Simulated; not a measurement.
# Os3Pd under compression: one row to predict

The structure comes from a generated guess, relaxed at this level; another structure or a mixture of phases may lie lower.

Method: DFT PBE, scalar-relativistic, plane waves, PAW. The final run on the 4-atom cell used 420 eV, a Γ-centred 12×12×4 mesh, 0.10 eV smearing and no spin polarisation.

```
Pd Os
1.0
     2.75631    0.00000    0.00000
    -1.37815    2.38703    0.00000
     0.00000    0.00000    8.83391
Pd Os
1 3
Cartesian
  1.3782 0.7957 0.0000
  1.3782 0.7957 4.4170
  0.0000 1.5914 2.3097
  0.0000 1.5914 6.5242
```

The cell was set to several volumes, with shape and atoms relaxed at each where symmetry leaves them free. Pressure is positive in compression, and energies count from the lowest row. No row has a gap on its mesh.

| row | V (Å³/atom) | P (GPa) | ΔE (meV/atom) |
| --- | --- | --- | --- |
| 1 | 12.787 | 56.06 | 267.8 |
| 2 | 13.223 | 37.98 | 140.6 |
| 3 | 13.659 | ? | ? |
| 4 | 14.095 | 10.38 | 13.7 |
| 5 | 14.530 | 0.00 | 0.0 |
| 6 | 14.966 | -8.54 | 12.0 |
| 7 | 15.402 | -15.49 | 45.1 |
| 8 | 15.983 | -22.54 | 115.0 |

**Question.** Find B = −V·ΔP/ΔV from rows 4 and 6 and from rows 1 and 2, and from the two its slope B′ and its value B0 at zero pressure.

**Answer.** Rows 4 and 6 give −(14.095 + 14.966)/2 × (-8.54 − (10.38))/(14.966 − 14.095) = 315.6 GPa at a mean pressure of 0.92 GPa. Rows 1 and 2 give −(12.787 + 13.223)/2 × (37.98 − (56.06))/(13.223 − 12.787) = 539.3 GPa at a mean pressure of 47.02 GPa. So B′ = (539.3 − 315.6)/(47.02 − (0.92)) = 4.85 and B0 = 315.6 − 4.85 × (0.92) = 311.1 GPa. A third-order Birch–Murnaghan fit to all the energies gives B0 = 311.5 GPa and B′ = 5.4.

**Question.** Estimate the pressure and energy of row 3.

**Answer.** From row 5, V0 = 14.530 × (1 + (0.00)/311.1) = 14.530 Å³/atom. Murnaghan's form P = (B0/B′)·[(V0/V)^B′ − 1] gives (311.1/4.85) × [(14.530/13.659)^4.85 − 1] = 22.43 GPa; the computed pressure is 22.91 GPa, so the estimate is off by -0.48 GPa. The work of compression from row 4, with the mean of the two pressures, gives ΔE = 13.7 + (22.43 + 10.38)/2 × (14.095 − 13.659)/160.2 × 1000 = 58.3 meV/atom (1 eV/Å³ = 160.2 GPa); the computed value is 58.4 meV/atom.

These runs have no spin–orbit coupling, which can matter for Os. All volumes keep the k mesh of the relaxed cell. A later test with randomly moved atoms came back to the same energy, though modes that don't fit the test's cell weren't probed.

Wall times with 4 atoms in the input, where recorded: PBE cell relaxation (2 runs), 19 to 62 s each; PBE fixed-volume relaxation (7 runs), 41 to 68 s each. They ran on one thread of Arm Neoverse V1. Launch command: `dft run input.yaml --threads 1 --pin off --max-ram 2560MiB --backend cpu --events-out ev --progress --plain --runs-dir out`. The times give a sense of scale, and aren't a controlled comparison. The hosts were shared, so the times are rough. The program was a development build.
